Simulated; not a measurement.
The relaxed structure here is a generated cell of Ge: the first start was made by placing the elements on the sites of a structure type, and the end was not matched to a known phase here, so it may be hypothetical. Known forms of Ge include space group No. 227.

One stationary structure of Ge. Calculation: r2SCAN (plane waves to 500 eV, PAW, scalar-relativistic).

```xyz
1
Lattice="2.6810 0.0000 0.0000 0.0000 2.6810 0.0000 0.0000 0.0000 2.6810" Properties=species:S:1:pos:R:3 pbc="T T T"
Ge     1.3405     1.3405     1.3405
```

Determine the symmetry and give the standard cell with its independent sites.

Space group Pm-3m (No. 221); a = 2.6810 Å, b = 2.6810 Å, c = 2.6810 Å, α = 90.00°, β = 90.00°, γ = 90.00°

| atom | site | symmetry | x | y | z |
|---|---|---|---|---|---|
| Ge | 1b | m-3m | 0.5000 | 0.5000 | 0.5000 |

This is the AFLOW prototype A_cP1_221_a (A_h).

Give the shortest distances between elements (the closest pairs, up to four, under 3.6 Å).

Ge–Ge 2.68 Å.

| Item | Value |
|---|---|
| Volume per atom | 19.27 Å³ |
| Density | 6.26 g/cm³ |
| Band gap | no gap (metallic) |
| Density of states at the Fermi level | about 0.49 states/eV/atom (0.05 eV Fermi–Dirac broadening, 17×17×17 k-mesh) |

No spin polarisation in the result.

The run could not lose the symmetry of its start, so the end can be a saddle point.
